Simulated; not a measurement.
**CoSi2Ni and its competing phases**

Theory: DFT PBE, scalar-relativistic, plane waves, PAW. All cells share a 420 eV cutoff and Γ-centred k meshes spaced at most about 0.3 Å⁻¹ (about 0.25 or finer for metals, 2π included). Spin is collinear in cells that carry moments; the others ran without spin or lost their moments.

Formation energies are uncorrected and refer to the elements' standard structures at the same level.

These are static total energies at zero pressure. The magnetic state reached may not be the lowest.

The competitors are the elements and 15 reference phases of this chemical system (from databases or known types, among them Co2Si, Co3Si, CoSi, CoSi2, CoSi3, CoSi4Ni, CoSiNi, Si2Ni), relaxed at the same level; some compounds that the Crystallography Open Database lists (Si12Ni31) aren't among them, so the margin is a lower bound.

The candidate was reached from: Ni/Co ordered on a cell of SiNi.

Space group Pmm2 (No. 25). a = 2.910 Å, b = 3.319 Å, c = 4.748 Å, α = 90.00°, β = 90.00°, γ = 90.00°
```
atom  site  symmetry       x       y       z
  Si    1d       mm2  0.5000  0.5000  0.8419
  Si    1a       mm2  0.0000  0.0000  0.1598
  Ni    1a       mm2  0.0000  0.0000  0.6618
  Co    1d       mm2  0.5000  0.5000  0.3365
```

Question: Into what would it decompose?

Answer: Its formation energy is -0.459 eV/atom. The lowest competing mixture at this composition is this:

```csv
phase,space group,source,share of atoms,ΔE_f (eV/atom)
CoSi,P2_13 (No. 198),Materials Project,0.5000,-0.606
SiNi,Pnma (No. 62),COD,0.5000,-0.505
```

The mixture lies at -0.555 eV/atom, and the candidate lies at least 96 meV/atom above it. The candidate matches no cell in the subsets of the Crystallography Open Database and the Materials Project at hand. Checks: no imaginary mode at Γ (other wave vectors untested). It carries parallel moments up to 0.4 μB.
